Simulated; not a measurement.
ZnSe:
```xyz
2
Lattice="3.6597 0.0000 0.0000 -1.8298 3.1694 0.0000 0.0000 0.0000 3.2799" Properties=species:S:1:pos:R:3 pbc="T T T"
Zn     0.0000     0.0000     0.0000
Se     1.8298     1.0565     1.6400
```

This is the PBEsol-relaxed structure.

Task: All from the unnamed program at the PBEsol level (PAW), unless another level is named. Predict the highest zone-centre frequency.

Result: 120 cm⁻¹.

Task: Predict the bulk modulus (Birch–Murnaghan fit).

Result: 69.9 GPa.

Space group P-6m2. A made-up cell: these elements were put on the sites of a structure type; neither database checked (COD, Materials Project) lists it. It is not the phase usual at ambient conditions (space group No. 216). The cell keeps a stress of up to 0.3 GPa. Symmetry was held in the PBEsol relaxation; of distortions, only those at the zone centre were tested. As this level gives no gap, phonon frequencies hold no LO–TO term and depend on the k-mesh and smearing (Fermi–Dirac, 0.1 eV here).

Potentials: the earlier of the program's two PAW sets. The files were generated under PBE; for other functionals the program regenerates the frozen cores, and for LDA and PBEsol the local potential too.
